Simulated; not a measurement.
KBr (rock salt, space group No. 225) at seven volumes, DFT-HSE06 with PAW potentials, scaled uniformly. One row is withheld.

```json
[
 {"V (Å³/atom)": "33.691", "P (GPa)": "1.69", "gap on the k-mesh (eV)": "5.80"},
 {"V (Å³/atom)": "34.801", "P (GPa)": "1.03", "gap on the k-mesh (eV)": "5.70"},
 {"V (Å³/atom)": "35.912", "P (GPa)": "?", "gap on the k-mesh (eV)": "?"},
 {"V (Å³/atom)": "37.023", "P (GPa)": "0.00", "gap on the k-mesh (eV)": "5.52"},
 {"V (Å³/atom)": "38.133", "P (GPa)": "-0.39", "gap on the k-mesh (eV)": "5.43"},
 {"V (Å³/atom)": "39.244", "P (GPa)": "-0.72", "gap on the k-mesh (eV)": "5.36"},
 {"V (Å³/atom)": "40.355", "P (GPa)": "-0.99", "gap on the k-mesh (eV)": "5.28"}
]
```

Q: Fit the shown pressures and predict the withheld one.

A: P = (3/2)B₀(x^(7/2) − x^(5/2))[1 + (3/4)(B′ − 4)(x − 1)] with x = (V₀/V)^(2/3). Least squares on the six rows gives V₀ = 37.026 Å³/atom, B₀ = 14.2 GPa, B′ = 4.89. At V = 35.912, x = 1.0206 and P = 0.47 GPa. The run itself gave 0.47 GPa.

Q: Do the same for the gap.

A: A parabola in y = ln(V/V₀) gives E_g = 5.52 + (-2.9)y + (1)y² eV; at y = -0.0305 that is 5.61 eV. The run gave 5.60 eV.

Space group Fm-3m (rock salt). The cell was relaxed with HSE06 under the symmetry of its start. Spin–orbit coupling is left out wherever it is not named.

Potentials: the later of the program's two PAW sets.
